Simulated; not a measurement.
CsF:
```cif
data_Cs4F4
_chemical_formula_sum 'Cs4 F4'
_space_group_name_H-M_alt 'Fm-3m'
_space_group_IT_number 225
_space_group_name_Hall '-F 4 2 3'
_cell_length_a 5.81132
_cell_length_b 5.81132
_cell_length_c 5.81132
_cell_angle_alpha 90.000
_cell_angle_beta 90.000
_cell_angle_gamma 90.000
loop_
_atom_site_label
_atom_site_type_symbol
_atom_site_symmetry_multiplicity
_atom_site_Wyckoff_symbol
_atom_site_fract_x
_atom_site_fract_y
_atom_site_fract_z
_atom_site_occupancy
Cs1 Cs 4 a 0.00000 0.00000 0.00000 1
F1 F 4 b 0.50000 0.50000 0.50000 1
```
(The calculation used a cell of 2 atoms; values per cell refer to that cell.)

This is the LDA-relaxed structure.

Q: All from DFT-LDA with PAW potentials, unless another level is named. Give the Hill bulk and shear moduli.

A: 33.8 and 12.0 GPa.

Q: Predict the vibrational entropy at 300 K.

A: 44.7 J/(K·mol of atoms).

The LDA relaxation kept the symmetry of its start; phonons on a q-mesh show no instability. Spin–orbit coupling is left out wherever it is not named.

Potentials: the later of the program's two PAW sets.
